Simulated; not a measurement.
A starting guess for HfC:

```yaml
crystal:
  lattice:
    - [0.00000, 2.51984, 2.51984]
    - [2.51984, 0.00000, 2.51984]
    - [2.51984, 2.51984, 0.00000]
  atoms:
    - { symbol: Hf, position: [0.00000, 0.00000, 0.00000] }
    - { symbol: C, position: [0.25000, 0.25000, 0.25000] }
```

Q: What pressure does r²SCAN in a plane-wave PAW code find here?

A: -1.3 GPa.

Q: Cell and atoms are relaxed under the start's symmetry. What changes?

A: The volume shrinks by 0.8 % and the energy changes by 0 meV/atom; space group F-43m. Structure at the end of this first relaxation, on a coarse k-mesh:
```yaml
crystal:
  lattice:
    - [0.00000, 2.51333, 2.51333]
    - [2.51333, 0.00000, 2.51333]
    - [2.51333, 2.51333, 0.00000]
  atoms:
    - { symbol: Hf, position: [0.00000, 0.00000, 0.00000] }
    - { symbol: C, position: [0.25000, 0.25000, 0.25000] }
```

The start of the workflow was typed in or built on a structure type; neither database checked (COD, Materials Project) lists it. It is not the phase usual at ambient conditions (space group No. 225). The cell was relaxed with r²SCAN under the symmetry of its start; whether a distortion lowers the energy is not shown. No spin polarisation was allowed. Scalar-relativistic: spin–orbit coupling is off unless named, which matters more the heavier the elements.

Potentials: the earlier of the program's two PAW sets. The files were generated under PBE; for other functionals the program regenerates the frozen cores, and for LDA and PBEsol the local potential too.
